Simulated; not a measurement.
BaO:
```cif
data_BaO
_chemical_formula_sum 'Ba1 O1'
_space_group_name_H-M_alt 'P 1'
_space_group_IT_number 1
_cell_length_a 3.92020
_cell_length_b 3.92020
_cell_length_c 3.92020
_cell_angle_alpha 60.000
_cell_angle_beta 60.000
_cell_angle_gamma 60.000
loop_
_space_group_symop_operation_xyz
  'x, y, z'
loop_
_atom_site_label
_atom_site_type_symbol
_atom_site_fract_x
_atom_site_fract_y
_atom_site_fract_z
_atom_site_occupancy
Ba1 Ba 0.00000 0.00000 0.00000 1
O1 O 0.50000 0.50000 0.50000 1
```

Relaxed with r²SCAN.

Question: Give the optical modes at the zone centre with their infrared and Raman activity from DFPT, DFT-r²SCAN with PAW potentials.

Answer: Transverse frequencies, without the LO–TO term; a row sums one degenerate level.

```tsv
ω (cm⁻¹)	degeneracy	IR ((D/Å)²/amu)	Raman (Å⁴/amu)	activity	symmetry
103	3	35.49	0	IR	T1u
```

Question: How high does the top mode go among those that the LO–TO term moves?

Answer: 404 cm⁻¹ for q along x.

Space group Fm-3m (rock salt). The r²SCAN relaxation kept the symmetry of its start; phonons on a q-mesh show no instability. Spin–orbit coupling is left out wherever it is not named.

Potentials: the later of the program's two PAW sets.
